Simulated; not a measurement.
MgTl (CsCl type)

```
MgTl
1.0
    7.38520     0.00000     0.00000
    3.69260     3.69260     0.00000
    3.69260     0.00000     3.69260
Mg Tl
2 2
Direct
  0.00000   0.00000   0.00000
  0.50000   0.00000   0.00000
  0.75000   0.50000   0.50000
  0.25000   0.50000   0.50000
```

The atoms are displaced by Q × the pattern below (from a DFPT mode at R = (0.5, 0.5, 0.5), largest move 1; Q in Å), at fixed cell. It is one choice among 3 degenerate patterns. (q is in reciprocal vectors of the primitive cell; the cell shown is doubled to hold the pattern.)

| atom | x | y | z |
|---|---|---|---|
| Tl3 | 0.000 | 0.000 | 1.000 |
| Tl4 | 0.000 | 0.000 | -1.000 |

Atoms not listed stay in place.

Computed with PBE (plane waves to 420 eV, PAW, scalar-relativistic). k mesh 13×13×13 (Γ-centred), Fermi-Dirac smearing 0.05 eV. The energy includes the smearing's −TS. With partly filled bands, energies and forces of such displacements shift with the k mesh and the smearing. MgTl was relaxed with its symmetry unable to fall. Spin-orbit coupling is left out, though Tl is heavy. ΔE is measured from the undisplaced structure.

Successive frames, forces in eV/Å:

```json
[
 {"frame": "Q = -0.150 Å", "ΔE (meV/cell)": "56", "F on Mg1": "(0.000, 0.000, 0.000)", "F on Mg2": "(0.000, 0.000, 0.000)", "F on Tl3": "(0.000, 0.000, 0.394)", "F on Tl4": "(0.000, 0.000, -0.394)"},
 {"frame": "Q = -0.120 Å", "ΔE (meV/cell)": "35", "F on Mg1": "(0.000, 0.000, 0.000)", "F on Mg2": "(0.000, 0.000, 0.000)", "F on Tl3": "(0.000, 0.000, 0.304)", "F on Tl4": "(0.000, 0.000, -0.304)"},
 {"frame": "Q = -0.090 Å", "ΔE (meV/cell)": "19", "F on Mg1": "(0.000, 0.000, 0.000)", "F on Mg2": "(0.000, 0.000, 0.000)", "F on Tl3": "(0.000, 0.000, 0.220)", "F on Tl4": "(0.000, 0.000, -0.220)"}
]
```

What are the energy and the forces in the next frame, Q = -0.060 Å?

ΔE (meV/cell) = 8.

```json
[
 {"atom": "Mg1", "Fx": "0.000", "Fy": "0.000", "Fz": "0.000"},
 {"atom": "Mg2", "Fx": "0.000", "Fy": "0.000", "Fz": "0.000"},
 {"atom": "Tl3", "Fx": "0.000", "Fy": "0.000", "Fz": "0.142"},
 {"atom": "Tl4", "Fx": "0.000", "Fy": "0.000", "Fz": "-0.142"}
]
```

(For displaced atoms, the force is minus the slope of the energy, and its curvature is a force constant, which sets phonon frequencies.)
